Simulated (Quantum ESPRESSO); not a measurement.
Ba₂H₂BrCl, space group P4mm (No. 99):

```
CELL_PARAMETERS angstrom
      4.50177     0.00000     0.00000
      0.00000     4.50177     0.00000
      0.00000     0.00000     7.42703
ATOMIC_POSITIONS crystal
  Ba 0.00000 0.50000 0.80289
  Ba 0.50000 0.00000 0.20148
  H  0.50000 0.50000 0.00074
  H  0.00000 0.00000 0.00074
  Br 0.50000 0.00000 0.65326
  Cl 0.00000 0.50000 0.34089
```
The cell was made here from a computed Materials Project entry: one of 2 Cl replaced by Br, cell and atoms relaxed (PBE without dispersion, pw.x of a modified build of Quantum ESPRESSO, symmetry kept). The parent is BaHCl in P4/nmm; whether this form has been observed was not checked. The swapped cell is a model, not a known phase. Stability against distortions was not tested.

```json
[
 {"site": "Ba1", "Wyckoff letter": "a", "site symmetry": "4mm"},
 {"site": "Ba2", "Wyckoff letter": "b", "site symmetry": "4mm"},
 {"site": "H", "Wyckoff letter": "c", "site symmetry": "2mm"},
 {"site": "Br", "Wyckoff letter": "b", "site symmetry": "4mm"},
 {"site": "Cl", "Wyckoff letter": "a", "site symmetry": "4mm"}
]
```

Cores are frozen. Against all-electron runs on small test molecules, this scheme's |Vzz| missed by −5 % on Br, −3 to −9 % on Cl. Ba had no test against all-electron runs. Spin–orbit coupling is left out, a limit on Ba.

### Question
Where does symmetry force the field gradient to vanish or to be axial, and what does a PBE PAW density (pw.x of Quantum ESPRESSO, JTH datasets) with the all-electron reconstruction of Petrilli and co-workers give?

### Answer
```json
[
 {"site": "Ba1", "by symmetry": "axial, η = 0 (an axis of order 3 or more)", "Vzz (a.u.)": "0.265", "η_Q": "0.00"},
 {"site": "Ba2", "by symmetry": "axial, η = 0 (an axis of order 3 or more)", "Vzz (a.u.)": "0.095", "η_Q": "0.00"},
 {"site": "H", "by symmetry": "η is free", "Vzz (a.u.)": "under 0.02", "η_Q": "–"},
 {"site": "Br", "by symmetry": "axial, η = 0 (an axis of order 3 or more)", "Vzz (a.u.)": "-0.107", "η_Q": "0.00"},
 {"site": "Cl", "by symmetry": "axial, η = 0 (an axis of order 3 or more)", "Vzz (a.u.)": "-0.076", "η_Q": "0.00"}
]
```
